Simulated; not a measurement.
MgTl (CsCl type)

```
CELL_PARAMETERS angstrom
      7.38520     0.00000     0.00000
      3.69260     3.69260     0.00000
      3.69260     0.00000     3.69260
ATOMIC_POSITIONS crystal
  Mg 0.00000 0.00000 0.00000
  Mg 0.50000 0.00000 0.00000
  Tl 0.75000 0.50000 0.50000
  Tl 0.25000 0.50000 0.50000
```

The atoms are displaced by Q × the pattern below (from a DFPT mode at R = (0.5, 0.5, 0.5), largest move 1; Q in Å), at fixed cell. It is one choice among 3 degenerate patterns. (q is in reciprocal vectors of the primitive cell; the cell shown is doubled to hold the pattern.)

| atom | x | y | z |
|---|---|---|---|
| Tl3 | 0.000 | 0.000 | 1.000 |
| Tl4 | 0.000 | 0.000 | -1.000 |

Atoms not listed stay in place.

All values below come from PBE (plane waves to 420 eV, PAW, scalar-relativistic). k mesh 13×13×13 (Γ-centred), Fermi-Dirac smearing 0.05 eV. E stands for the smeared free energy. With partly filled bands, energies and forces of such displacements shift with the k mesh and the smearing. MgTl was relaxed with its symmetry unable to fall. Spin-orbit coupling is left out, though Tl is heavy. ΔE is measured from the undisplaced structure. The last digit holds for this mesh only.

| Q (Å) | ΔE (meV/cell) |
|---|---|
| -0.180 | withheld |
| -0.150 | 55.8 |
| -0.120 | 34.9 |
| -0.090 | 19.3 |
| -0.060 | 8.4 |
| -0.030 | 2.1 |
| 0.000 | 0.0 |
| 0.030 | 2.1 |
| 0.060 | 8.4 |
| 0.090 | 19.3 |
| 0.120 | 34.9 |
| 0.150 | 55.8 |
| 0.180 | withheld |

Task: Fit an even polynomial form (powers 2, 4) to the given rows and predict ΔE at Q = -0.180.

Result: Least squares on the 11 given rows: ΔE = (2323)·Q² + (7000)·Q⁴, in meV/cell with Q in Å; root-mean-square residual 0.03 meV/cell. At -0.180 the fit gives 82.6 meV/cell; the calculation gives 82.4 meV/cell, so the extrapolation is off by 0.2 (+0.2 %). The quadratic term alone would give 75.3 meV/cell.

(For displaced atoms, the force is minus the slope of the energy, and its curvature is a force constant, which sets phonon frequencies.)
